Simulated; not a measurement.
MgGeN2:
```
MgGeN2
1.0
    5.45214     0.00000     0.00000
    0.00000     6.55698     0.00000
    0.00000     0.00000     5.12906
Mg Ge N
4 4 8
Cartesian
  3.18526   5.74827   5.12905
  2.26688   0.80871   2.56452
  4.99294   2.46978   2.56452
  0.45919   4.08720   5.12905
  0.40375   0.82533   0.03751
  5.04838   5.73165   2.60204
  2.32231   4.10382   2.60204
  3.12982   2.45316   0.03751
  3.26999   5.61604   2.07759
  2.18215   0.94094   4.64212
  4.90822   2.33755   4.64212
  0.54392   4.21943   2.07759
  3.05520   2.57680   1.88559
  2.39694   3.98018   4.45012
  5.12301   5.85529   4.45012
  0.32913   0.70169   1.88559
```

Cartesian axes are those of the cell as given.

### Question
Give the proper piezoelectric stress tensor with relaxed ions from plane-wave PAW LDA.

### Answer
In C/m², rows x, y, z, Voigt columns; mesh uncertainty up to 0.00.
```
 0.00   0.00   0.00   0.00  -0.45   0.00
 0.00   0.00   0.00  -0.34   0.00   0.00
-0.53  -0.70   1.34   0.00   0.00   0.00
```

The elastic tensor of the same run (GPa):

```
 282   133  82.2   0.0   0.0   0.0
 133   276   106   0.0   0.0   0.0
82.2   106   287   0.0   0.0   0.0
 0.0   0.0   0.0  95.6   0.0   0.0
 0.0   0.0   0.0   0.0  73.8   0.0
 0.0   0.0   0.0   0.0   0.0   103
```

### Question
Convert to strain constants d = e·S.

### Answer
In pC/N:
```
 0.0   0.0   0.0   0.0  -6.2   0.0
 0.0   0.0   0.0  -3.6   0.0   0.0
-1.9  -4.2   6.8   0.0   0.0   0.0
```

Space group Pna2_1. The LDA relaxation kept the symmetry of its start; of distortions, only those at the zone centre were tested.

Potentials: the later of the program's two PAW sets.
